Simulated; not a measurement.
# Sensitivity of the gradients in TlCl with hydrogen replacing Cl to the input

This input was run with an electronic-structure code:

```yaml
crystal:
  lattice:
    - [0.0, 7.668, 7.668]
    - [7.668, 0.0, 7.668]
    - [7.668, 7.668, 0.0]
  atoms:
    - { symbol: Tl, position: [0.0, 0.0, 0.0] }
    - { symbol: Tl, position: [0.5, 0.0, 0.0] }
    - { symbol: Tl, position: [0.0, 0.5, 0.0] }
    - { symbol: Tl, position: [0.0, 0.0, 0.5] }
    - { symbol: Tl, position: [0.25, 0.25, 0.25] }
    - { symbol: Tl, position: [0.5, 0.5, 0.0] }
    - { symbol: Tl, position: [0.5, 0.0, 0.5] }
    - { symbol: Tl, position: [0.75, 0.25, 0.25] }
    - { symbol: Tl, position: [0.0, 0.5, 0.5] }
    - { symbol: Tl, position: [0.25, 0.75, 0.25] }
    - { symbol: Tl, position: [0.25, 0.25, 0.75] }
    - { symbol: Tl, position: [0.5, 0.5, 0.5] }
    - { symbol: Tl, position: [0.75, 0.75, 0.25] }
    - { symbol: Tl, position: [0.75, 0.25, 0.75] }
    - { symbol: Tl, position: [0.25, 0.75, 0.75] }
    - { symbol: Tl, position: [0.75, 0.75, 0.75] }
    - { symbol: H, position: [0.125, 0.125, 0.125] }
    - { symbol: Cl, position: [0.625, 0.125, 0.125] }
    - { symbol: Cl, position: [0.125, 0.625, 0.125] }
    - { symbol: Cl, position: [0.125, 0.125, 0.625] }
    - { symbol: Cl, position: [0.375, 0.375, 0.375] }
    - { symbol: Cl, position: [0.625, 0.625, 0.125] }
    - { symbol: Cl, position: [0.625, 0.125, 0.625] }
    - { symbol: Cl, position: [0.875, 0.375, 0.375] }
    - { symbol: Cl, position: [0.125, 0.625, 0.625] }
    - { symbol: Cl, position: [0.375, 0.875, 0.375] }
    - { symbol: Cl, position: [0.375, 0.375, 0.875] }
    - { symbol: Cl, position: [0.625, 0.625, 0.625] }
    - { symbol: Cl, position: [0.875, 0.875, 0.375] }
    - { symbol: Cl, position: [0.875, 0.375, 0.875] }
    - { symbol: Cl, position: [0.375, 0.875, 0.875] }
    - { symbol: Cl, position: [0.875, 0.875, 0.875] }
kpoints:
  mp_grid: { grid: [3, 3, 3] }
scf:
  occupations: { method: fermi_dirac, width: 0.01 }
hamiltonian:
  xc: pbe
  pseudopotentials: { kind: paw }
output:
  forces: true
  stress: true
  populations: true
  efg:
    quadrupole_moments_barn: { H: 0.00285783, Cl: -0.08112 }
    contact_densities: true
basis:
  ecutwfc: "25.7 Ry"
```

```sh
dft run input.yaml --threads 1 --pin off --max-ram 3072MiB --backend cpu --events-out ev --progress --plain --runs-dir out
```

It converged. Of its output the block on the nuclei alone is shown, without the SCF iterations, energies, forces and stress (one atom of each set):

```
--- PAW observables at the nuclei: V_zz in 10²¹ V/m², potentials from the cell's mean, atoms counted from 1 ---
  atom   1  Tl V_zz =    -0.573120   η = 0.0000   by run symmetry: allowed
            electrostatic potential = -17129.759229 V   contact ρ = 15284050.702749 e/Å³
  atom   6  Tl V_zz =    -0.130506   η = 0.0000   by run symmetry: allowed
            electrostatic potential = -17129.774495 V   contact ρ = 15284060.245016 e/Å³
  atom  17  H  V_zz =    +0.000000   η = 0.0000   by run symmetry: forbidden   C_q = +0.0000 MHz
            electrostatic potential = -44.258144 V   contact ρ = 2.334101 e/Å³
  atom  18  Cl V_zz =    +0.170245   η = 0.3595   by run symmetry: allowed   C_q = -0.3339 MHz
            electrostatic potential = -1777.926796 V   contact ρ = 24096.542458 e/Å³
  atom  21  Cl V_zz =    +0.000000   η = 0.0000   by run symmetry: forbidden   C_q = -0.0000 MHz
            electrostatic potential = -1777.913675 V   contact ρ = 24096.615517 e/Å³
  atom  24  Cl V_zz =    +0.148212   η = 0.0000   by run symmetry: allowed   C_q = -0.2907 MHz
            electrostatic potential = -1777.928130 V   contact ρ = 24096.565458 e/Å³
  atom  28  Cl V_zz =    +0.000000   η = 0.0000   by run symmetry: forbidden   C_q = -0.0000 MHz
            electrostatic potential = -1777.938685 V   contact ρ = 24096.552385 e/Å³
```

Task: Can these gradients be trusted, and how do they compare with a run on standard settings?

Result: Not as converged values. Against the standard input the change is `kpoints.mp_grid.grid`: [2, 2, 2] → [3, 3, 3]; `basis.ecutwfc`: not typed → 25.7 Ry. A site carries the number of its first atom; V_zz in 10²¹ V/m².

| site | atom | V_zz standard | η standard | V_zz here | η here |
| --- | --- | --- | --- | --- | --- |
| Tl1 | 1 | -0.63 | 0.00 | -0.57 | 0.00 |
| Tl6 | 6 | -0.18 | 0.00 | -0.13 | 0.00 |
| H | 17 | 0.00 | – | 0.00 | – |
| Cl18 | 18 | 0.18 | 0.30 | 0.17 | 0.36 |
| Cl24 | 24 | 0.14 | 0.00 | 0.15 | 0.00 |

The largest change of V_zz is on Tl1, from -0.63 to -0.57. In per cent, |V_zz| changes by -9 on Tl (all sites that start above 0.5). Other sites without a gradient aren't listed. SCF iterations: 7 and 7. New warnings: cutoff below recommended. In the changed run the cutoff of 350 eV lies below the one recommended for these PAW files, so its values aren't converged ones.

On the reference run: The defect repeats with the cell of 32 atoms, so it feels its images: sites between two images don't show the values beside a lone defect, and zeros or small values of η there can come from the images' arrangement. Spin–orbit coupling is left out, which by the program's warning shifts gradients at and beside heavy atoms such as Tl by some per cent, and by up to a factor of two. The neighbours have not yet relaxed around the defect (largest force 0.19 eV/Å), so a real crystal will differ.

Cost: of two timed runs behind this (inputs of 32 atoms), the shorter took 17 s of wall time and the longer 18 s, on one thread of AMD EPYC 9R45 (Zen 5). The hosts were shared, and the program was a development build.
